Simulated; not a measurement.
Ba$_{2}$N:
```yaml
crystal:
  lattice:
    - [3.95382, 0.00000, 0.00000]
    - [-1.97691, 3.42411, 0.00000]
    - [0.00000, 0.00000, 32.00000]
  atoms:
    - { symbol: Ba, position: [0.66667, 0.33333, 0.45321] }
    - { symbol: N, position: [0.00000, 0.00000, 0.50000] }
    - { symbol: Ba, position: [0.33333, 0.66667, 0.54679] }
```
The layer is periodic in x and y and isolated along z.

Relaxed with r²SCAN+D4.

**Question.** Tabulate the total density of states from plane-wave PAW r²SCAN+D4.

**Answer.** States/eV per cell of 3 atoms, means over 0.25 eV bins, energy of the bin centre from the Fermi level.

```tsv
E (eV)	total
-7.85	0.00
-7.60	0.00
-7.35	0.00
-7.10	0.00
-6.85	0.00
-6.60	0.00
-6.35	0.00
-6.10	0.00
-5.85	0.00
-5.60	0.00
-5.35	0.00
-5.10	0.00
-4.85	0.00
-4.60	0.00
-4.35	0.00
-4.10	0.00
-3.85	0.00
-3.60	0.00
-3.35	0.11
-3.10	0.51
-2.85	3.02
-2.60	4.46
-2.35	9.77
-2.10	6.13
-1.85	0.00
-1.60	0.00
-1.35	0.00
-1.10	0.00
-0.85	0.18
-0.60	0.32
-0.35	0.93
-0.10	2.84
0.15	3.31
0.40	2.27
0.65	3.14
0.90	3.66
1.15	4.84
1.40	4.55
1.65	3.43
1.90	2.54
2.15	1.26
2.40	3.37
2.65	4.48
2.90	3.55
```

Space group P-3m1 (1T M2X-type). The layer was typed in or built on a layer type; whether it exists free-standing was not checked. The r²SCAN+D4 relaxation kept the symmetry of its start; its stability against distortions is not shown here. With an odd number of electrons in the cell and no spin polarisation, the count alone makes it a metal. Spin–orbit coupling is left out wherever it is not named.

Potentials: the later of the program's two PAW sets.
